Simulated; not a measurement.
TiW$_{2}$C$_{2}$O$_{2}$:
```yaml
crystal:
  lattice:
    - [2.94606, 0.00000, 0.00000]
    - [-1.47303, 2.55136, 0.00000]
    - [0.00000, 0.00000, 42.00000]
  atoms:
    - { symbol: O, position: [0.66667, 0.33333, 0.40924] }
    - { symbol: W, position: [0.33333, 0.66667, 0.43812] }
    - { symbol: C, position: [0.66667, 0.33333, 0.46909] }
    - { symbol: Ti, position: [0.00000, 0.00000, 0.50000] }
    - { symbol: C, position: [0.33333, 0.66667, 0.53091] }
    - { symbol: W, position: [0.66667, 0.33333, 0.56188] }
    - { symbol: O, position: [0.33333, 0.66667, 0.59076] }
```
The layer is periodic in x and y and isolated along z.

Relaxed with PBE. Special points in fractions of this cell's reciprocal vectors: Γ (0.000, 0.000, 0.000); M (0.500, 0.000, 0.000); K (0.333, 0.333, 0.000).

Q: List the band energies nearest the Fermi level at these points for DFT-PBE with spin–orbit coupling with PAW potentials.

A: In eV from the Fermi level; about four levels below and three above (degenerate sets whole), none deeper than 8.9 eV; points with the same levels are listed once.

```json
[
 {"k": "Γ", "below": "-0.44 -0.44 -0.06 -0.06", "above": "0.12 0.12 0.57 0.57"},
 {"k": "M", "below": "-1.99 -1.99 -0.67 -0.67", "above": "0.86 0.86 2.09 2.09"},
 {"k": "K", "below": "-0.96 -0.96 -0.50 -0.50", "above": "1.50 1.50 1.52 1.52"}
]
```

Space group P-3m1 (ordered double-metal MXene-type). The layer was typed in or built on a layer type; whether it exists free-standing was not checked. The PBE relaxation kept the symmetry of its start; its stability against distortions is not shown here. No spin polarisation was allowed. No Hubbard U is applied. Without spin polarisation and U, an open-shell compound can come out a false metal.

Potentials: the later of the program's two PAW sets.
